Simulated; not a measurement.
Relaxed candidate structures of Os:

A. P6₃/mmc (No. 194), hP2, hcp (Mg type); a = b = 2.7389 Å, c = 4.3168 Å, α = β = 90.00°, γ = 120.00°; Os 2d (0.667, 0.333, 0.250)

B. Im-3m (No. 229), cI2, bcc (W type); a = b = c = 3.071 Å, α = β = γ = 90.00°; Os 2a (0.000, 0.000, 0.000)

C. Fm-3m (No. 225), cF4, fcc (Cu type); a = b = c = 3.833 Å, α = β = γ = 90.00°; Os 4a (0.000, 0.000, 0.000)

D. Fd-3m, origin choice 1 (No. 227), cF8, diamond type; a = b = c = 5.5186 Å, α = β = γ = 90.00°; Os 8b (0.500, 0.500, 0.500)

Problem. Rank these by energy per atom (lowest first), as r2SCAN (plane waves to 500 eV, PAW, scalar-relativistic) gives it.

Solution. A (reference, the lowest of the structures calculated here), C (+0.16 eV/atom), B (+0.93 eV/atom), D (+1.28 eV/atom)

Each run could gain symmetry but not lose that of its start, so entries can be saddle points. Bulk osmium is hcp (A) at ambient conditions; the other three are hypothetical cells, made by putting Os on the structures of other elements. Energies are at zero temperature and pressure, without zero-point motion. All four were run without spin polarisation.
